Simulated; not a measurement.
Question: Co (fcc (Cu type), Fm-3m) is relaxed with r²SCAN+D4 (plane waves, PAW). What lattice parameters of the conventional cell result?

Answer: a = 3.502 Å.

This is a known high-temperature phase of the composition, computed here at zero pressure and temperature. Symmetry was held in the r²SCAN+D4 relaxation; its stability against distortions is not shown here. Spin order of the final state: ferromagnetic, chosen from 3 collinear starts compared on coarse meshes (ties went to the first, and starts can fall back to one state), not a proven ground state. Other orbital occupations within this spin state were not tried. The pairwise dispersion correction was not fitted to metals.

Potentials: the later of the program's two PAW sets.
